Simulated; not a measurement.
CoC$_{6}$ (Amm2), relaxed with PBE (plane waves, PAW): a = 3.5415 Å, b = 7.5021 Å, c = 4.3565 Å, α = β = γ = 90.00°.

- ΔH_f (eV/atom): 0.43
- spin order, net moment (μB/atom): ferromagnetic; net 0.15

The same phase is relaxed and computed with r²SCAN in the same code. What are the cell and these values now?

a = 3.5268 Å, b = 7.4709 Å, c = 4.3354 Å, α = β = γ = 90.00°.

- ΔH_f (eV/atom) = 0.43
- spin order, net moment (μB/atom) = ferromagnetic; net 0.16

Spin orders computed, not proven ground states: CoC6, Amm2 (Pearson symbol oS14) with PBE ferromagnetic; CoC6, Amm2 (Pearson symbol oS14) with r²SCAN ferromagnetic. Typed or built starts, not in the databases checked: CoC6, Amm2 (Pearson symbol oS14). All cells were relaxed under the symmetry of their starts (and spin orders); stability against distortions was not tested throughout.

Potentials: the earlier of the program's two PAW sets. The files were generated under PBE; for other functionals the program regenerates the frozen cores, and for LDA and PBEsol the local potential too.

The program is a plane-wave DFT code.

Formation energies count from the lowest solids of the elements computed at the same level, not from gases.
